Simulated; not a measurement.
A run. Input:

Input:
```yaml
crystal:
  lattice:
    - [3.1161137687, 0.0, 0.0]
    - [-1.5580568843, 2.6986336848, 0.0]
    - [0.0, 0.0, 36.0]
  periodic: [true, true, false]
  atoms:
    - { symbol: F, position: [0.3333333333, 0.6666666667, 0.4336408665] }
    - { symbol: Ti, position: [0.6666666667, 0.3333333333, 0.4684256491] }
    - { symbol: C, position: [0.0, 0.0, 0.5] }
    - { symbol: Ti, position: [0.3333333333, 0.6666666667, 0.5315743509] }
    - { symbol: F, position: [0.6666666667, 0.3333333333, 0.5663591335] }
kpoints:
  mp_grid: { grid: [24, 24, 1] }
basis: { xc_grid: 2 }
hamiltonian:
  xc: pbe
  pseudopotentials: { kind: paw }
scf:
  occupations: { method: gaussian, width: 0.05 }
relax:
  f_tol: 0.005
  max_steps: 150
output:
  eigenvalues: true
  stress: true
  write_potential: true
  volumetric_format: []
```

Output (shortened):

```
WARN output.stress: scf.convergence.dr2_threshold = 2.5e-8 eV (the default of a walk held to its f_tol) is looser than the 5e-10 eV advised for a printed …
Relaxation: its limit of steps is 150 (relax.max_steps)
Pseudopotentials: kind: paw
Pseudopotential: F, paw, valence charge 7
Pseudopotential: Ti, paw, valence charge 12
Pseudopotential: C, paw, valence charge 4
Functional definition: PBE
Crystal: 5 atoms, lattice volume = 302.733 Å³
Basis set: ecut = 420 eV, 5869 PW (Γ), exchange–correlation on 48×48×486 points (8 copies of the dense FFT grid, shifted against one another)
Bands: 26, of which v1, the nominal top of the filled ones, is band 21 counted from 1 (20 counted from 0)
Symmetry: 12 space group operations
Space group: P-3m1 (ITA 164), of the structure as read, at distance tolerance 6.7e-5 Å
k-points: 61 of 576
Initial wavefunctions: pseudopotential atomic-orbital guess
Eigensolver: davidson
Functional: x = pbe(κ = 0.804, μ = 0.2195149727645171), c = pbe(β = 0.06672455060314922)
all-band conjugate gradients solve this SCF's bands
SCF 1 converged in 8 iterations: F = -6872.414831 eV  dr2 = 7.94e-10
relax step   1: F+E_penalty+E_count = -6872.41483105 eV  Δ(F+E_penalty+E_count) = +0.000e0 eV  max|allowed force component| = 2.038e-1 eV/Å  Δτ_max = 0.0000 Å  (8 SCF iters, dr2 threshold 6.25e-7 eV, accepted)
density extrapolation: transplant  |δρ|_rms = 2.203e-2 e/Å³  SAD shift = 4.678e-2 e/Å³
Crystal: 5 atoms, lattice volume = 302.733 Å³
Initial density: handed on by an earlier stage of this run
Initial wavefunctions: those handed on with the density
SCF 2 converged in 7 iterations: F = -6872.422440 eV  dr2 = 1.22e-8
relax step   2: F+E_penalty+E_count = -6872.42244048 eV  Δ(F+E_penalty+E_count) = -7.609e-3 eV  max|allowed force component| = 1.556e-1 eV/Å  Δτ_max = 0.0395 Å  (7 SCF iters, dr2 threshold 2.60e-6 eV, accepted)
density extrapolation: transplant  |δρ|_rms = 2.223e-2 e/Å³  SAD shift = 1.077e-2 e/Å³
Crystal: 5 atoms, lattice volume = 302.733 Å³
SCF 3 converged in 5 iterations: F = -6872.423628 eV  dr2 = 2.51e-8
relax step   3: F+E_penalty+E_count = -6872.42362796 eV  Δ(F+E_penalty+E_count) = -1.187e-3 eV  max|allowed force component| = 1.508e-2 eV/Å  Δτ_max = 0.0078 Å  (5 SCF iters, dr2 threshold 1.51e-6 eV, accepted)
density extrapolation: transplant  |δρ|_rms = 2.216e-2 e/Å³  SAD shift = 5.439e-4 e/Å³
Crystal: 5 atoms, lattice volume = 302.733 Å³
SCF 4 converged in 4 iterations: F = -6872.423638 eV  dr2 = 3.05e-9
relax step   4: F+E_penalty+E_count = -6872.42363768 eV  Δ(F+E_penalty+E_count) = -9.722e-6 eV  max|allowed force component| = 1.997e-3 eV/Å  Δτ_max = 0.0004 Å  (4 SCF iters, accepted)
WARN: The output density's exchange-correlation potential varies sharply where the density is thin …
SCF converged after 4 iterations
Stability not checked: this state was not tested for a lower state beside it, because too few of the mixer's solves of this state at the end of the SCF gave a …
Free energy (F): -6872.423638 eV
Harris-Foulkes:  -6872.423638 eV  (|F-HF|=5.64e-8)
Internal energy: -6872.420076 eV  (E = F + TS)
E sigma→0 (E₀):  -6872.421857 eV
Entropy (-TS):   -0.003562 eV (-0.712 meV/atom)
Fermi energy:    -4.807717 eV
--- Per-component energies (eV) ---
  E_band       = -1062.779871
  E_kinetic    = 1047.210867
  E_local      = -137339.603372  (includes V_loc(G=0)·N_el)
  E_nonlocal   = 186.854340
  E_hartree    = 68015.448115
  E_xc         = -404.517026
  E_vxc        = -510.615985  (∫ρ·V_xc dr)
  E_paw        = -2593.477026  (= ΣΔE_a)
  E_vpaw       = -477.519450  (= ΣTr[D̂ρ^β])
  E_aug_tail   = 0.004425  (compensation charges beyond the density's cutoff)
  E_ewald      = 64215.659600
  E_smearing   = -0.003562  (= −TS)
  E_closure    = 0.000000  (closes the sum)
  Σ components = -6872.423638   (vs F -6872.423638, Δ=0.00e0)
--- Forces (eV/Å), atoms counted from 1 ---
  atom   1  F      0.00000000     0.00000000     0.00172750
  atom   2  Ti     0.00000000     0.00000000    -0.00199728
  atom   3  C      0.00000000     0.00000000     0.00000000
  atom   4  Ti     0.00000000     0.00000000     0.00199728
  atom   5  F      0.00000000     0.00000000    -0.00172750
  max |Σ_I F_I| component: 8.33e-17 eV/Å
--- 2D stress c σ (N/m, compression-positive) ---
       -4.577178       0.000000       0.000000
        0.000000      -4.577178       0.000000
        0.000000       0.000000       0.000000
  P = ½ c Tr σ = -4.5772 N/m
  The stress holds the Pulay correction. Without it, at fixed plane waves: P = -4.9396 N/m
  The stress includes an estimate of the error left by incomplete SCF convergence (largest component 0.0002 N/m; it does not cover the PAW one-centre terms).
--- Band table (eV; the first three rows and the last of 61) ---
  k-point 0: bands = ["-62.4558", "-62.3814", "-38.9855", "-38.6183", "-38.5431", "-38.5431", "-38.4861", "-38.4861", "-29.7648", "-29.7428", "-16.4830", "-12.1719", "-11.1995", "-11.1995", "-11.0985", "-11.0458", "-11.0458", "-8.4145", "-7.4566", "-7.4566", …
  k-point 1: bands = ["-62.4548", "-62.3810", "-38.9831", "-38.6233", "-38.5452", "-38.5444", "-38.4918", "-38.4864", "-29.7615", "-29.7402", "-16.4662", "-12.1524", "-11.2808", "-11.1980", "-11.0757", "-11.0481", "-11.0292", "-8.4016", "-7.5176", "-7.4707", …
  k-point 2: bands = ["-62.4520", "-62.3799", "-38.9760", "-38.6385", "-38.5513", "-38.5479", "-38.5081", "-38.4877", "-29.7520", "-29.7325", "-16.4165", "-12.0956", "-11.3961", "-11.1938", "-11.1593", "-11.0548", "-10.9519", "-8.3676", "-7.6848", "-7.5094", …
  k-point 60: bands = ["-62.3734", "-62.3734", "-38.8641", "-38.8641", "-38.8246", "-38.6584", "-38.6107", "-38.6107", "-29.5764", "-29.5764", "-15.1253", "-11.9560", "-11.9481", "-11.6248", "-11.6248", "-11.2423", "-11.2423", "-9.0198", "-9.0198", "-8.0424", …
  band table: 26 of 26 bands, residual norms ≤ 1.0e-3 eV
--- Relaxed structure (4 steps of the walk, 4 accepted, 0 SCFs on fresh bases) ---
  F+E_penalty+E_count = -6872.42363768 eV   max|allowed force component| = 1.997e-3 eV/Å
  cell:  # Å, volume = 302.7330 Å³
    - [3.1161137687134715, -2.8867577622623807e-11, 0.0]
    - [-1.5580568843317357, 2.698633684802767, 0.0]
    - [0.0, 0.0, 36.0]
  atoms:
    - { symbol: F, position: [0.3333333333333333, 0.6666666666666667, 0.4345334889549305] }
    - { symbol: Ti, position: [0.6666666666666666, 0.33333333333333337, 0.468825301642935] }
    - { symbol: C, position: [0.0, 0.0, 0.5] }
    - { symbol: Ti, position: [0.3333333333333333, 0.6666666666666667, 0.5311746983570649] }
    - { symbol: F, position: [0.6666666666666666, 0.33333333333333337, 0.5654665110450694] }
```

Cost: very roughly 150 core-seconds on shared cores.

This run is a variant of the relaxed cell: strain +2 % along x, +2 % along y, atoms relaxed.

The layer was typed in or built on a layer type; whether it exists free-standing was not checked. The strained cell keeps its size and symmetry.

Potentials: the later of the program's two PAW sets.

The program is a plane-wave DFT code.
